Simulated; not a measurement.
Crystals of one structure type (rock salt), relaxed and computed with r²SCAN (plane waves, PAW).

```json
[
 {"crystal": "TiN", "a (Å)": "4.232", "gap (eV)": "none", "ΔH_f (eV/atom)": "-1.93", "spin order and moments (μB)": "not spin-polarised"},
 {"crystal": "VN", "a (Å)": "4.102", "gap (eV)": "none", "ΔH_f (eV/atom)": "-1.14", "spin order and moments (μB)": "ferromagnetic; net 0.17 per atom; largest site about 0.4"},
 {"crystal": "YN", "a (Å)": "4.896", "gap (eV)": "0.58", "ΔH_f (eV/atom)": "-1.97", "spin order and moments (μB)": "not spin-polarised"},
 {"crystal": "LaN", "a (Å)": "5.305", "gap (eV)": "0.20", "ΔH_f (eV/atom)": "-1.51", "spin order and moments (μB)": "not spin-polarised"},
 {"crystal": "LuN", "a (Å)": "4.737", "gap (eV)": "0.20", "ΔH_f (eV/atom)": "-2.07", "spin order and moments (μB)": "not spin-polarised"},
 {"crystal": "WN", "a (Å)": "?", "gap (eV)": "?", "ΔH_f (eV/atom)": "?", "spin order and moments (μB)": "not spin-polarised"}
]
```

### Question
Fill in the missing entries.

### Answer

- WN, a (Å): 4.332
- WN, gap (eV): none
- WN, ΔH_f (eV/atom): 0.31

Spin orders computed, not proven ground states: VN, rock salt ferromagnetic. Standing as an ambient phase not checked: LaN, rock salt; LuN, rock salt; WN, rock salt. Unstable at this level: WN, rock salt. All cells were relaxed under the symmetry of their starts (and spin orders); stability against distortions was not tested throughout. Rows with no word on spin ran without spin polarisation. Scalar-relativistic: spin–orbit coupling is off unless named, which matters more the heavier the elements.

Potentials: the later of the program's two PAW sets.

Formation energies count from the lowest solids of the elements computed at the same level, not from gases.
